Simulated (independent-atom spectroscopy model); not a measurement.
Data sheet for HfSiSe from an independent-atom model

Density 8.65 g/cm³ (from a cell in the Crystallography Open Database); formula mass 286 g/mol; mass fractions Hf 62.5 %, Si 9.8 %, Se 27.7 %.

**Photon attenuation.** Calculated by the mixture rule from the Elam, Ravel and Sieber tables (narrow beam).

```
hν (keV)  μ/ρ (cm²/g)  half-value layer (mm)  photo (%)  coherent (%)  incoherent (%)
       5        423.9                0.00189       98.7           1.3             0.0
    5.82        287.8                0.00278       98.2           1.8             0.0
     6.9        185.7                0.00431       97.6           2.4             0.0
      20        51.81                 0.0155       97.0           2.8             0.2
      40        8.198                 0.0978       91.9           6.8             1.3
      50        4.537                  0.177       88.9           8.6             2.4
   59.54        2.873                  0.279       85.8          10.3             3.9
     200       0.5194                   1.54       74.2           7.0            18.8
     290       0.2474                   3.24       57.2           7.4            35.5
     356       0.1769                   4.53       46.7           7.0            46.3
```

**Photoelectron survey.** Simulated without chemical shifts from Dirac-Slater cross sections, dipole angular factors and TPP-2M paths; analyser transmission is flat. The TPP-2M gap parameter is set to 0, which shortens the paths if the solid is an insulator. Listed are full shells bound by more than 14 eV, with kinetic energy above 150 eV and area above 1 % of the strongest (a doublet is listed only if both partners pass the cuts on binding and kinetic energy, and then whole if its stronger partner passes 1 %); Auger lines and the 2s levels of N, O and F are left out, and shallow levels are bands in real solids.

Conditions: photon energy 1486.7 eV, 54.7° between source and analyser.

| binding energy (eV) | assignment | relative intensity |
| --- | --- | --- |
| 14.2 | Hf 4f7/2 | 52.4 |
| 15.9 | Hf 4f5/2 | 41.3 |
| 29.9 | Hf 5p3/2 | 8.7 |
| 38.0 | Hf 5p1/2 | 4.0 |
| 54.6 | Se 3d5/2 | 16.6 |
| 55.5 | Se 3d3/2 | 11.4 |
| 64.2 | Hf 5s | 4.2 |
| 99.2 | Si 2p3/2 | 6.5 |
| 99.8 | Si 2p1/2 | 3.3 |
| 149.7 | Si 2s | 11.2 |
| 160.7 | Se 3p3/2 | 34.8 |
| 166.5 | Se 3p1/2 | 18.0 |
| 211.5 | Hf 4d5/2 | 100.0 |
| 220.0 | Hf 4d3/2 | 68.8 |
| 229.6 | Se 3s | 16.1 |
| 380.7 | Hf 4p3/2 | 50.1 |
| 438.2 | Hf 4p1/2 | 20.2 |
| 538.0 | Hf 4s | 16.3 |

**X-ray optical constants.** Computed refractive index n = 1 − δ + iβ (Henke tables, independent atoms, no near-edge structure). The attenuation length counts photoabsorption alone, and no critical angle is given where β exceeds 0.3 δ.

| hν (eV) | δ | β | attenuation length (μm) | critical angle (°) |
| --- | --- | --- | --- | --- |
| 52.6 | 8.199e-02 | 7.469e-02 | 0.0251 | – |
| 183.3 | 1.148e-02 | 1.560e-02 | 0.0345 | – |
| 277 | 8.190e-03 | 7.221e-03 | 0.0493 | – |
| 1590 | 3.179e-04 | 1.201e-04 | 0.517 | – |
| 2190 | 2.587e-04 | 1.216e-04 | 0.371 | – |
| 2690 | 1.906e-04 | 6.433e-05 | 0.570 | – |
| 5414.7 | 4.985e-05 | 5.466e-06 | 3.33 | 0.572 |
| 6930.3 | 3.008e-05 | 2.265e-06 | 6.29 | 0.444 |
| 8047.8 | 2.201e-05 | 1.318e-06 | 9.31 | 0.380 |
| 22162.9 | 3.077e-06 | 1.503e-07 | 29.6 | 0.142 |

The total electron density is 2.19 per Å³.

**Electron-excited X-ray lines.** Calculated thin-foil intensities (RBEB ionisation, xraylib yields and rates) for an ideal detector. Only a fixed set of main lines is modelled (Kα, Kβ; from Sc Lℓ, Lη, Lα, Lβ1-4,6,15, Lγ1-3; from Gd Mα and Mβ, which are rough), and Siegbahn partners within 80 eV are merged at their weighted mean. Lines under 0.5 % are left out.

Conditions: 60 keV beam, spectrum up to 40 keV.

Peaks as energy (keV) (assignment, relative intensity): 1.204 (Se Lℓ, 2.7), 1.245 (Se Lη, 1.0), 1.379 (Se Lα1,2, 59.4), 1.419 (Se Lβ1, 25.4), 1.490 (Se Lβ3,4, 3.5), 1.645 (Hf Mα1,2, 100.0), 1.699 (Hf Mβ, 29.5), 1.740 (Si Kα1,2, 49.8), 1.836 (Si Kβ1,3, 1.4), 6.960 (Hf Lℓ, 1.9), 7.893 (Hf Lα1,2, 41.5), 8.905 (Hf Lβ4, 3.2), 9.023 (Hf Lβ1, 17.1), 9.163 (Hf Lβ3, 4.1), 9.346 (Hf Lβ2,15, 7.2), 10.516 (Hf Lγ1, 3.1), 10.866 (Hf Lγ2,3, 1.8), 11.208 (Se Kα1,2, 30.4), 12.494 (Se Kβ1,3, 4.6).
